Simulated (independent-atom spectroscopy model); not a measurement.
## X-ray reflectivity of WSe₂ / SiO₂

Calculated: specular X-ray reflectivity by Parratt recursion with Névot-Croce roughness and Henke factors; no beam divergence or background; θ is the grazing angle of incidence, not 2θ. Photon energy 8047.8 eV; layers from the top.

```
layer  density (g/cm³)  thickness (nm)  roughness of its top (nm)
 WSe₂                9            4.32                       0.36
 SiO₂              2.2       substrate                       0.93
```

```tsv
θ (°)	log₁₀ R
0.1	-0.02
0.15	-0.03
0.2	-0.04
0.25	-0.25
0.3	-0.42
0.35	-0.57
0.4	-0.73
0.45	-0.89
0.5	-1.05
0.55	-1.22
0.6	-1.40
0.65	-1.59
0.7	-1.78
0.75	-1.99
0.8	-2.21
0.85	-2.44
0.9	-2.68
0.95	-2.92
1	-3.14
1.05	-3.30
1.1	-3.40
1.15	-3.44
1.2	-3.45
1.25	-3.46
1.3	-3.48
1.35	-3.51
1.4	-3.55
1.45	-3.61
1.5	-3.67
1.55	-3.75
1.6	-3.83
1.65	-3.92
1.7	-4.01
1.75	-4.11
1.8	-4.20
1.85	-4.28
1.9	-4.37
1.95	-4.44
2	-4.51
2.05	-4.58
2.1	-4.64
2.15	-4.70
2.2	-4.76
2.25	-4.82
2.3	-4.88
2.35	-4.94
2.4	-5.00
2.45	-5.07
2.5	-5.13
2.55	-5.19
2.6	-5.26
2.65	-5.32
2.7	-5.39
2.75	-5.45
2.8	-5.51
2.85	-5.58
2.9	-5.64
2.95	-5.71
3	-5.77
3.05	-5.83
```

The reflectivity stays below one half from 0.3° on. Away from its ends the grid shows no minima deeper than 0.02 in log₁₀ R, and log₁₀ R is -5.8 at 3.05°.
